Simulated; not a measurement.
Problem. Each is relaxed and computed with r²SCAN in a plane-wave PAW code. Which is the only one with a gap?
A. Cs2MnCl4, I4/mmm (Cs on 4e, Mn on 2a, Cl on 4e, Cl on 4c)
B. LaSi2Ni2, I4/mmm (La on 2a, Si on 4e, Ni on 4d)
C. LaSi2Au2, I4/mmm (La on 2a, Si on 4e, Au on 4d)
D. YSi2Au2, I4/mmm (Y on 2a, Si on 4e, Au on 4d)

Solution. A, Cs2MnCl4, I4/mmm (Cs on 4e, Mn on 2a, Cl on 4e, Cl on 4c). Cs2MnCl4: gap 2.58 eV (indirect); YSi2Au2: metal; LaSi2Ni2: metal; LaSi2Au2: metal. Spin orders computed, not proven ground states: Cs2MnCl4, I4/mmm (Cs on 4e, Mn on 2a, Cl on 4e, Cl on 4c) ferromagnetic. Standing as an ambient phase not checked: Cs2MnCl4, I4/mmm (Cs on 4e, Mn on 2a, Cl on 4e, Cl on 4c); YSi2Au2, I4/mmm (Y on 2a, Si on 4e, Au on 4d); LaSi2Ni2, I4/mmm (La on 2a, Si on 4e, Ni on 4d); LaSi2Au2, I4/mmm (La on 2a, Si on 4e, Au on 4d). All cells were relaxed under the symmetry of their starts (and spin orders); stability against distortions was not tested throughout. Rows with no word on spin ran without spin polarisation. Scalar-relativistic: spin–orbit coupling is off unless named, which matters more the heavier the elements.

Potentials: the later of the program's two PAW sets.
